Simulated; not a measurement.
BaMoO3:
```
CELL_PARAMETERS angstrom
      4.03857     0.00000     0.00000
      0.00000     4.03857     0.00000
      0.00000     0.00000     4.03857
ATOMIC_POSITIONS crystal
  Ba 0.50000 0.50000 0.50000
  Mo 0.00000 0.00000 0.00000
  O  0.00000 0.50000 0.00000
  O  0.50000 0.00000 0.00000
  O  0.00000 0.00000 0.50000
```

This is the r²SCAN-relaxed structure.

All from DFT-r²SCAN with PAW potentials, unless another level is named. Give the electronic character.

metallic (no gap).

And the density of states at the Fermi level?

0.39 states/eV per atom (mean over ±0.08 eV).

And the formation energy from the elements (no fitted shifts)?

-2.59 eV/atom.

Space group Pm-3m (cubic perovskite). The workflow started from a Materials Project entry (that database holds measured and hypothetical structures alike); the Crystallography Open Database copy checked does not list it. Whether it is the stable phase at ambient conditions was not checked. Symmetry was held in the r²SCAN relaxation; its stability against distortions is not shown here. No spin polarisation was allowed. No Hubbard U is applied. The references are the lowest solids computed at this level, not always the standard phases (solids in place of the gases). Scalar-relativistic: spin–orbit coupling is off unless named, which matters more the heavier the elements.

Potentials: the later of the program's two PAW sets.
